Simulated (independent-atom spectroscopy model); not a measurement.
**X-ray reflectivity of La / SrTiO₃**

Simulated: specular X-ray reflectivity by Parratt recursion with Névot-Croce roughness and Henke factors; no beam divergence or background; θ is the grazing angle of incidence, not 2θ. Photon energy 6930.3 eV; layers from the top.

```tsv
layer	density (g/cm³)	thickness (nm)	roughness of its top (nm)
La	6.07	2.75	0.4
SrTiO₃	5.12	substrate	0.78
```

(θ (°), log₁₀ R): (0.100, -0.04), (0.150, -0.07), (0.200, -0.10), (0.250, -0.13), (0.300, -0.18), (0.350, -0.31), (0.400, -0.96), (0.450, -1.37), (0.500, -1.66), (0.550, -1.88), (0.600, -2.06), (0.650, -2.22), (0.700, -2.35), (0.750, -2.47), (0.800, -2.58), (0.850, -2.68), (0.900, -2.77), (0.950, -2.86), (1.000, -2.95), (1.050, -3.04), (1.100, -3.12), (1.150, -3.20), (1.200, -3.28), (1.250, -3.37), (1.300, -3.45), (1.350, -3.53), (1.400, -3.62), (1.450, -3.70), (1.500, -3.78), (1.550, -3.86), (1.600, -3.94), (1.650, -4.03), (1.700, -4.11), (1.750, -4.19), (1.800, -4.26), (1.850, -4.34), (1.900, -4.41), (1.950, -4.49), (2.000, -4.56), (2.050, -4.63), (2.100, -4.69), (2.150, -4.76), (2.200, -4.82), (2.250, -4.89), (2.300, -4.95), (2.350, -5.01), (2.400, -5.06), (2.450, -5.12), (2.500, -5.18), (2.550, -5.24), (2.600, -5.30), (2.650, -5.35), (2.700, -5.41), (2.750, -5.47), (2.800, -5.53), (2.850, -5.59), (2.900, -5.65), (2.950, -5.71), (3.000, -5.77), (3.050, -5.83)

The reflectivity stays below one half from 0.35° on. Away from its ends the grid shows no minima deeper than 0.02 in log₁₀ R, and log₁₀ R is -5.8 at 3.05°.
